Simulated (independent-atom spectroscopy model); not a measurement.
Angle-resolved photoemission from 3.7 nm MoS₂ on Si

Calculated: angle-resolved photoelectron peak ratio of a uniform film on a substrate, with effective attenuation lengths from TPP-2M inelastic mean free paths (nominal band gaps) corrected for elastic scattering by the single-scattering albedo, Dirac-Hartree-Slater cross sections, magic-angle geometry in the dipole approximation. Angles are from the surface normal. Film MoS₂ (4.66 g/cm³) on Si (2.33 g/cm³), photon energy 1486.7 eV, peaks Mo 3p3/2 (film) and Si 2s (substrate).

Attenuation lengths: 1.83 nm for the film peak in the film, 2.17 nm for the substrate peak in the film and 2.75 nm in the substrate.

The ratio is R = R∞·[1 − exp(−d/(L_f cos θ))]/exp(−d/(L_s cos θ)), with L_f and L_s the first two lengths and R∞ = 1.463 the ratio of the bulk signals, which holds the third.

| emission angle (°) | film/substrate ratio |
| --- | --- |
| 0 | 6.99 |
| 10 | 7.21 |
| 20 | 7.94 |
| 30 | 9.47 |
| 40 | 12.6 |
| 45 | 15.4 |
| 50 | 19.9 |
| 55 | 27.8 |
